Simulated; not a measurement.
Input file for the program:

Input:
```yaml
crystal:
  lattice:
    - [3.9995819131, 0.0, 0.0]
    - [0.0, 3.9995819131, 0.0]
    - [0.0, 0.0, 3.9995819131]
  atoms:
    - { symbol: K, position: [0.0, 0.0, 0.0] }
    - { symbol: Mg, position: [0.5, 0.5, 0.5] }
    - { symbol: H, position: [0.5, 0.0, 0.5] }
    - { symbol: H, position: [0.0, 0.5, 0.5] }
    - { symbol: H, position: [0.5, 0.5, 0.0] }
kpoints:
  mp_grid: { grid: [5, 5, 5] }
hamiltonian:
  xc: hse06
  pseudopotentials: { kind: paw }
scf:
  occupations: { method: fixed }
checkpoint: { read: static.run }
output: { bader: true, populations: true }
```

Output (shortened):

```
WARN checkpoint.read: basis.xc_grid differs: saved 2, current 1 (points along each axis for each point of the dense box …
WARN checkpoint.read: where the exact-exchange loop starts from the saved orbitals it accepts no state on its first cycle, because this run solves another …
Pseudopotential: K, paw, valence charge 9
Pseudopotential: Mg, paw, valence charge 10
Pseudopotential: H, paw, valence charge 1
Functional definition: HSE06
davidson cushion auto → on  (no smearing: the cushion is to keep the highest requested band from converging to the state above it …
Crystal: 5 atoms, lattice volume = 63.980 Å³
Basis set: ecut = 420 eV, 1237 PW (Γ)
Bands: 16, of which v1, the nominal top of the filled ones, is band 11 counted from 1 (10 counted from 0)
Symmetry: 48 space group operations
Space group: Pm-3m (ITA 221), of the structure as read, at distance tolerance 4.0e-5 Å
k-points: 10 of 125
Exchange kernel: α = 0.2500, screened, ω = 0.2079 Å⁻¹, Wigner–Seitz truncation, v(0) = 1045.3332 eV·Å³, q-mesh 5×5×5, nearest image of the exchange supercell L …
Frozen-core exchange: fock
iter 1 solved again at ethr=4.58e-11 eV; its pass at ethr=1.00e-1 eV (dr2=1.01e-8 eV) is discarded
SCF iter   1: F=—  HF=-3511.905872 eV  |F-HF|=—  |Δ(HF+E_count)|=         —  Δρ=1.09e-5  dr2=5.14e-8  ethr=4.58e-11  ⟨swp⟩=6.8  Hψ=1022  notcnv=0  reapply=3
preconditioner: auto → none
SCF iter   2: F=-3511.905872 eV  HF=-3511.905872 eV  |F-HF|=5.05e-9  |Δ(HF+E_count)|=   3.15e-9  Δρ=4.72e-6  dr2=1.01e-8  ethr=4.58e-11  ⟨swp⟩=4.1  Hψ=486  notcnv=0  defer=1
SCF 1 converged in 2 iterations: F = -3511.905872 eV  dr2 = 1.01e-8
hybrid outer 1: dexx = +3.587e-8 eV, tail = 4.11e-7 eV
Crystal: 5 atoms, lattice volume = 63.980 Å³
Exchange kernel: α = 0.2500, screened, ω = 0.2079 Å⁻¹, Wigner–Seitz truncation, v(0) = 1045.3332 eV·Å³, q-mesh 5×5×5, nearest image of the exchange supercell L …
Frozen-core exchange: fock
SCF iter   1: F=—  HF=-3511.905878 eV  |F-HF|=—  |Δ(HF+E_count)|=         —  Δρ=9.76e-6  dr2=2.72e-8  ethr=9.34e-9  ⟨swp⟩=2.7  Hψ=368  notcnv=0
preconditioner: auto → none
iter 2 solved again at ethr=9.93e-12 eV; its pass at ethr=1.17e-10 eV (dr2=2.18e-9 eV) is discarded
SCF iter   2: F=-3511.905878 eV  HF=-3511.905878 eV  |F-HF|=4.40e-10  |Δ(HF+E_count)|=   1.07e-8  Δρ=3.25e-6  dr2=3.30e-9  ethr=9.93e-12  ⟨swp⟩=2.3  Hψ=828  notcnv=0
SCF 2 converged in 2 iterations: F = -3511.905878 eV  dr2 = 3.30e-9
hybrid outer 2: dexx = +1.007e-8 eV, tail = 7.94e-9 eV, Δε = 3.89e-4 eV (about 6.79e-5 eV left of the loop's levels)
hybrid SCF converged: 2 outer / 4 inner (+0 warm-up), last move |dexx| = 1.01e-8 eV, tail = 7.94e-9 eV
Stability not checked (fock_operator)
Free energy (F): -3511.905878 eV
Frozen-core exchange: fock
Harris-Foulkes:  -3511.905878 eV  (|F-HF|=4.40e-10)
Internal energy: -3511.905878 eV  (E = F + TS)
E sigma→0 (E₀):  -3511.905878 eV
Fermi energy:    2.432850 eV
--- Per-component energies (eV) ---
  E_band       = -524.436171
  E_kinetic    = 372.046544
  E_local      = -2250.658325  (includes V_loc(G=0)·N_el)
  E_nonlocal   = 111.244860
  E_hartree    = 797.447952
  E_xc         = -154.650289
  E_vxc        = -190.308577  (∫ρ·V_xc dr)
  E_exx        = -80.775099  (= α·E_x^exact, valence–valence)
  E_paw        = -1033.466895  (= ΣΔE_a)
  E_vpaw       = -0.103958  (= ΣTr[D̂ρ^β])
  E_aug_tail   = -0.003712  (compensation charges beyond the density's cutoff)
  E_ewald      = -1272.914905
  E_core_change = -0.176009  (= ΣΔE_core)
  E_smearing   =  0.000000  (= −TS)
  E_closure    =  0.000000  (closes the sum)
  Σ components = -3511.905878   (vs F -3511.905878, Δ=4.55e-13)
  [band-id]    e_kinetic+e_local+e_nonlocal+2·e_hartree+e_vxc+2·e_exx+e_vpaw+e_augmentation_tail = -524.437464   (vs E_band -524.436171, Δ=-1.29e-3)
--- Band table (eV; the first three rows and the last of 10) ---
  k-point 0: bands = ["-76.5578", "-41.4520", "-41.4520", "-41.4520", "-28.7455", "-10.8465", "-10.8465", "-10.8465", "-3.5491", "2.0067", "2.0067", "9.5347", "9.5347", "9.5347"]
  k-point 1: bands = ["-76.5577", "-41.4530", "-41.4520", "-41.4520", "-28.7406", "-10.9481", "-10.8391", "-10.8391", "-3.1274", "1.3580", "2.1580", "9.4080", "9.4080", "9.8175"]
  k-point 2: bands = ["-76.5577", "-41.4546", "-41.4519", "-41.4519", "-28.7326", "-11.1045", "-10.8270", "-10.8270", "-2.0667", "-0.0607", "2.4329", "9.1787", "9.1787", "9.8719"]
  k-point 9: bands = ["-76.5574", "-41.4544", "-41.4544", "-41.4544", "-28.7098", "-10.9927", "-10.9806", "-10.9806", "-0.2821", "0.3685", "0.3685", "6.6816", "9.0610", "9.4337"]
  guard bands above this table: 2 of the run's 16 bands. The solve was not asked for them (output.publish_guard_bands: true or output.eigenvalues …
--- Löwdin populations: 5 sites ---
  site symbol       q [e]
     0      K      8.3213
     1     Mg      8.5473
     2      H      1.6674
     3      H      1.6674
     4      H      1.6674
  spilling = 0.005867 (of n_electrons = 22.000000)
--- Bader charges: 5 sites ---
  site symbol  charge [e]  shift [e]
     0      K      0.7801     0.0000
     1     Mg      1.6382     0.0011
     2      H     -0.8061     0.0004
     3      H     -0.8061     0.0004
     4      H     -0.8061     0.0004
  shift: an alarm, by how much a part of what the PAW files miss would move the charge. Where it is large, compare
  with a run on PAW files of another source; a small one proves nothing
  estimated error of the sums over rays = 2.8e-4 e
```

Cost: about 60 core-seconds (a rough figure) on shared cores.

The workflow started from a Materials Project entry (that database holds measured and hypothetical structures alike); the Crystallography Open Database files this formula in space group No. 221, but the cells were not matched. Its standing as an ambient phase is unchecked. The HSE06 relaxation kept the symmetry of its start; whether a distortion lowers the energy is not shown.

Potentials: the later of the program's two PAW sets.

The program is a plane-wave DFT code.
